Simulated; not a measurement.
Zr in space group P6/mmm (No. 191; Zr on 1a, Zr on 2d) at seven volumes, PBEsol (plane waves, PAW), shape and atoms relaxed at each. One row is withheld.

| V (Å³/atom) | P (GPa) |
|---|---|
| 20.205 | 11.34 |
| 20.872 | 7.03 |
| 21.538 | 3.28 |
| 22.204 | 0.00 |
| 22.870 | -2.86 |
| 23.536 | ? |
| 24.202 | -7.53 |

Q: Fit the shown pressures and predict the withheld one.

A: P = (3/2)B₀(x^(7/2) − x^(5/2))[1 + (3/4)(B′ − 4)(x − 1)] with x = (V₀/V)^(2/3). Least squares on the six rows gives V₀ = 22.204 Å³/atom, B₀ = 102 GPa, B′ = 3.53. At V = 23.536, x = 0.9619 and P = -5.36 GPa. The run itself gave -5.35 GPa.

This is a known high-pressure phase of the composition, computed here at zero pressure and temperature. The cell was relaxed with PBEsol under the symmetry of its start; of distortions, only those at the zone centre were tested. No spin polarisation was allowed.

Potentials: the earlier of the program's two PAW sets. The files were generated under PBE; for other functionals the program regenerates the frozen cores, and for LDA and PBEsol the local potential too.
